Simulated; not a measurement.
A distorted cell of CoPdO2 (delafossite type, space group R-3m):

```xyz
4
Lattice="1.4310 0.8262 5.9447 -1.4310 0.8262 5.9447 0.0000 -1.6523 5.9447" Properties=species:S:1:pos:R:3 pbc="T T T"
Pd     0.0000     0.0000     0.0000
Co     0.0000     0.0000     8.9171
O      0.0000     0.0000     2.0122
O      0.0000    -0.1971    15.7074
```

Calculation: PBE (plane waves to 420 eV, PAW, scalar-relativistic). k mesh 13×13×13 (Γ-centred), Fermi-Dirac smearing 0.05 eV. The energy includes the smearing's −TS. Stress and pressure are positive under compression. With partly filled bands, energies and forces of such displacements shift with the k mesh and the smearing. On this mesh the relaxed cell isn't quite at rest: it carries a pressure of 0.1 GPa (compression positive) at the zero of the scan. CoPdO2 is run without spin polarisation and with no Hubbard U. CoPdO2 was placed on the delafossite prototype; in this space group it isn't among the measured cells at hand, so whether it has been observed is unchecked. CoPdO2 was relaxed with its symmetry unable to fall.

What forces act on the atoms (eV/Å, Cartesian)?


```csv
atom,Fx,Fy,Fz
Pd1,0.000,-0.602,-0.674
Co2,0.000,-4.029,-2.392
O3,0.000,0.119,-0.332
O4,0.000,4.512,3.397
```

Give the stress tensor in GPa and the pressure.


```
    1.6      0.0      0.0
    0.0     15.4     11.5
    0.0     11.5      5.1
```
The pressure, a third of the trace, is 7.4 GPa.

In it atom 4 sits (0.000, -0.197, -0.115) Å away from its relaxed site. What is its energy relative to the relaxed cell?

561 meV/cell.

(A displaced cell: forces are minus the slopes of the energy, force constants its curvatures, and phonons follow from these.)
